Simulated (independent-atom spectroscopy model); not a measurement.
**X-ray reflectivity of Ni / WO₃ / B₄C / Si₃N₄ / MgO**

Model calculation of the specular X-ray reflectivity by Parratt recursion with Névot-Croce roughness and Henke factors; no beam divergence or background; θ is the grazing angle of incidence, not 2θ. Photon energy 8047.8 eV; layers from the top.

```tsv
layer	density (g/cm³)	thickness (nm)	roughness of its top (nm)
Ni	7.6	12.7	0.18
WO₃	6.88	1.9	0.45
B₄C	2.24	13.7	0.54
Si₃N₄	3.05	25.7	0.31
MgO	3.58	substrate	0.25
```

| θ (°) | log₁₀ R |
| --- | --- |
| 0.07 | 0.00 |
| 0.09 | 0.00 |
| 0.11 | -0.01 |
| 0.13 | -0.01 |
| 0.15 | -0.01 |
| 0.17 | -0.01 |
| 0.19 | -0.01 |
| 0.21 | -0.01 |
| 0.23 | -0.02 |
| 0.25 | -0.03 |
| 0.27 | -0.02 |
| 0.29 | -0.04 |
| 0.31 | -0.05 |
| 0.33 | -0.07 |
| 0.35 | -0.12 |
| 0.37 | -0.18 |
| 0.39 | -0.31 |
| 0.41 | -0.50 |
| 0.43 | -0.70 |
| 0.45 | -1.08 |
| 0.47 | -1.87 |
| 0.49 | -2.29 |
| 0.51 | -1.79 |
| 0.53 | -1.48 |
| 0.55 | -1.31 |
| 0.57 | -1.31 |
| 0.59 | -1.45 |
| 0.61 | -1.61 |
| 0.63 | -1.72 |
| 0.65 | -1.89 |
| 0.67 | -2.16 |
| 0.69 | -2.36 |
| 0.71 | -2.50 |
| 0.73 | -2.85 |
| 0.75 | -2.96 |
| 0.77 | -2.52 |
| 0.79 | -2.31 |
| 0.81 | -2.25 |
| 0.83 | -2.21 |
| 0.85 | -2.19 |
| 0.87 | -2.27 |
| 0.89 | -2.48 |
| 0.91 | -2.71 |
| 0.93 | -2.80 |
| 0.95 | -2.87 |
| 0.97 | -3.05 |
| 0.99 | -3.15 |
| 1.01 | -3.12 |
| 1.03 | -3.18 |
| 1.05 | -3.25 |
| 1.07 | -3.06 |
| 1.09 | -2.87 |
| 1.11 | -2.82 |
| 1.13 | -2.87 |
| 1.15 | -2.93 |
| 1.17 | -2.99 |
| 1.19 | -3.16 |
| 1.21 | -3.44 |
| 1.23 | -3.56 |
| 1.25 | -3.44 |

The reflectivity stays below one half from 0.39° on. Away from its ends the grid shows 5 minima deeper than 0.02 in log₁₀ R, and log₁₀ R is -3.4 at 1.25°.
